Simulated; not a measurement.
Cu₃Au (Cu3Au type)

```
CELL_PARAMETERS angstrom
      7.56101     0.00000     0.00000
      3.78050     3.78050     0.00000
      3.78050     0.00000     3.78050
ATOMIC_POSITIONS crystal
  Cu 0.50000 0.50000 0.50000
  Cu 0.00000 0.50000 0.50000
  Cu 0.00000 0.50000 0.00000
  Cu 0.50000 0.50000 0.00000
  Cu 0.00000 0.00000 0.50000
  Cu 0.50000 0.00000 0.50000
  Au 0.00000 0.00000 0.00000
  Au 0.50000 0.00000 0.00000
```

A phonon eigenvector at R = (0.5, 0.5, 0.5) is frozen into this cell: atom i moves by Q times the vector below, so Q is the largest atomic displacement, in Å. The cell is held. It is one choice among 3 degenerate patterns. (q is in reciprocal vectors of the primitive cell; the cell shown is doubled to hold the pattern.)

```
atom      x       y       z
----  -----  ------  ------
Cu3   0.000   1.000   0.000
Cu4   0.000  -1.000   0.000
Cu5   0.000   0.000  -1.000
Cu6   0.000   0.000   1.000
```

Atoms not listed stay in place.

Calculation: PBE (plane waves to 420 eV, PAW, scalar-relativistic). k mesh 12×12×12 (Γ-centred), Fermi-Dirac smearing 0.05 eV. E stands for the smeared free energy. With partly filled bands, energies and forces of such displacements shift with the k mesh and the smearing. Cu3Au is run without spin polarisation. Cu3Au was relaxed with its symmetry unable to fall. Spin-orbit coupling is left out, though Au is heavy. ΔE is measured from the undisplaced structure. The last digit holds for this mesh only.

| Q (Å) | ΔE (meV/cell) |
|---|---|
| -0.180 | 279.3 |
| -0.150 | 193.1 |
| -0.120 | withheld |
| -0.090 | 69.1 |
| -0.060 | 30.7 |
| -0.030 | 7.7 |
| 0.000 | 0.0 |
| 0.030 | 7.7 |
| 0.060 | 30.7 |
| 0.090 | 69.1 |
| 0.120 | withheld |
| 0.150 | 193.1 |
| 0.180 | 279.3 |

**Question.** Fit an even polynomial form (powers 2, 4) to the given rows and predict ΔE at Q = -0.120.

**Answer.** Least squares on the 11 given rows: ΔE = (8501)·Q² + (3674)·Q⁴, in meV/cell with Q in Å; root-mean-square residual 0.03 meV/cell. At -0.120 the fit gives 123.2 meV/cell; the calculation gives 123.2 meV/cell, the same to the digits shown. The quadratic term alone would give 122.4 meV/cell.

(For displaced atoms, the force is minus the slope of the energy, and its curvature is a force constant, which sets phonon frequencies.)
